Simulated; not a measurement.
NiGe (MnP type, space group Pnma)

```
NiGe
1.0
    5.40742     0.00000     0.00000
    0.00000     3.47344     0.00000
    0.00000     0.00000     5.84671
Ni Ge
4 4
Direct
  0.50562   0.25000   0.69027
  0.00562   0.25000   0.80973
  0.49438   0.75000   0.30973
  0.99438   0.75000   0.19027
  0.68992   0.25000   0.08694
  0.18992   0.25000   0.41306
  0.31008   0.75000   0.91306
  0.81008   0.75000   0.58694
```

The slice is a (1 0 -1) plane (indices of the conventional cell) through the point (0.190, 0.250, 0.413) (fractional), spanned by u = [010] and v = [101] in vectors of this cell: u (3.47 Å) and v (7.96 Å, at 90° to u). It covers one period; positions are fractions (u, v).

All values below come from PBE (plane waves to 420 eV, PAW, scalar-relativistic). k mesh 9×13×8. These are valence fields of a PAW run, semicore shells included where kept as valence: close to a nucleus they are smooth pseudo fields. NiGe is run without spin polarisation. NiGe was relaxed with its symmetry unable to fall. Relaxed NiGe has the space group of a phase filed in the COD or a table of measured cells, and wasn't matched to it further.

**Question.** Sketch the valence electron density on this plane as a map.

**Answer.** 
| v \ u | 0.00 | 0.14 | 0.29 | 0.43 | 0.57 | 0.71 | 0.86 |
|---|---|---|---|---|---|---|---|
| 0.88 | -0.4 | -0.4 | -0.3 | 0.2 | 0.2 | -0.3 | -0.4 |
| 0.75 | -0.7 | -0.6 | 0.0 | 1.1 | 1.1 | 0.0 | -0.6 |
| 0.62 | 0.0 | -0.2 | -0.6 | -0.8 | -0.8 | -0.6 | -0.2 |
| 0.50 | -0.4 | -0.5 | -0.8 | -1.1 | -1.1 | -0.8 | -0.5 |
| 0.38 | 0.4 | 0.0 | -0.6 | -0.8 | -0.8 | -0.6 | 0.0 |
| 0.25 | 1.2 | 0.5 | -0.5 | -0.8 | -0.8 | -0.5 | 0.5 |
| 0.12 | -0.3 | -0.4 | -0.7 | -1.0 | -1.0 | -0.7 | -0.4 |
| 0.00 | 1.8 | 0.7 | -0.4 | -0.7 | -0.7 | -0.4 | 0.7 |

Values: log₁₀ of the valence density in e/Å³. The scale is logarithmic, as a density can span decades between atoms and voids.
